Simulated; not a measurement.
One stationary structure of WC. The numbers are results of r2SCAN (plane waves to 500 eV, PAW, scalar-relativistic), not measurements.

```
CELL_PARAMETERS angstrom
      0.00000     2.18266     2.18266
      2.18266     0.00000     2.18266
      2.18266     2.18266     0.00000
ATOMIC_POSITIONS crystal
  C  0.00000 0.00000 0.00000
  W  0.50000 0.50000 0.50000
```

**Question.** Find the space group and the Wyckoff positions (tolerance 0.01 Å).

**Answer.** Space group Fm-3m (No. 225); a = b = c = 4.3653 Å, α = β = γ = 90.00°

| atom | site | symmetry | x | y | z |
|---|---|---|---|---|---|
| C | 4a | m-3m | 0.0000 | 0.0000 | 0.0000 |
| W | 4b | m-3m | 0.5000 | 0.5000 | 0.5000 |

This is the rock salt type.

**Question.** Give the shortest distances between elements (the closest pairs, up to four, under 3.6 Å).

**Answer.** C–W 2.18 Å; W–W 3.09 Å; C–C 3.09 Å.

| Item | Value |
|---|---|
| Volume per atom | 10.40 Å³ |
| Band gap | no gap (metallic) |
| Density of states at the Fermi level | about 0.35 states/eV/atom (0.05 eV Fermi–Dirac broadening, 18×18×18 k-mesh) |

No spin polarisation in the result.

The run could not lose the symmetry of its start.

All atoms sit on sites fixed by symmetry, so only the cell could relax.

The first start was generated by placing the elements on the sites of a structure type. Materials Project lists a structure of WC in the same space group, Fm-3m (No. 225); the sites were not compared with it, nor with measured phases. Known forms of WC include space group No. 187.
